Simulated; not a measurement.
An input:

Input:
```yaml
crystal:
  lattice:
    - [0.1572990988, 0.1069166433, -5.381719634]
    - [1.6421484977, -4.6860677839, 0.0]
    - [-4.8179883499, 0.0, 0.0]
  atoms:
    - { symbol: Si, position: [0.778615206, 0.4500711246, 0.4870807882] }
    - { symbol: Si, position: [0.3317758167, 0.5618159578, 0.8476366594] }
    - { symbol: Si, position: [0.5492210829, 0.0290810138, 0.6552724994] }
    - { symbol: N, position: [0.7683913948, 0.1216603893, 0.4780979731] }
    - { symbol: F, position: [0.0543920156, 0.6165444963, 0.676854815] }
    - { symbol: N, position: [0.3367076926, 0.2344376034, 0.8441424107] }
    - { symbol: F, position: [0.8401315875, 0.502317831, 0.1900804663] }
    - { symbol: F, position: [0.2866470532, 0.7974506714, 0.1557814711] }
    - { symbol: N, position: [0.5541191507, 0.6866199125, 0.6650529169] }
kpoints:
  mp_grid: { grid: [5, 6, 6] }
hamiltonian:
  xc: r2scan
  pseudopotentials: { paw: { folder: ./paw }, kind: paw }
scf:
  occupations: { method: gaussian, width: 0.01 }
relax:
  f_tol: 0.002
  max_steps: 60
  cell: { stress_tol: 0.015 }
output: { eigenvalues: true }
```

Q: How many symmetry operations and irreducible k-points will the run report?

A: 1 operations, 92 of 180 k-points.

Q: With a cutoff of 500 eV, how many plane waves at Γ?

A: 3091.

It took roughly 9 core-minutes on shared server cores.

Space group P1. The start of the workflow was typed in or built on a structure type; neither database checked (COD, Materials Project) lists it. Its standing as an ambient phase is unchecked. The cell was relaxed with r²SCAN; whether a distortion lowers the energy is not shown.

Potentials: the earlier of the program's two PAW sets. The files were generated under PBE; for other functionals the program regenerates the frozen cores, and for LDA and PBEsol the local potential too.

The program is a plane-wave DFT code.
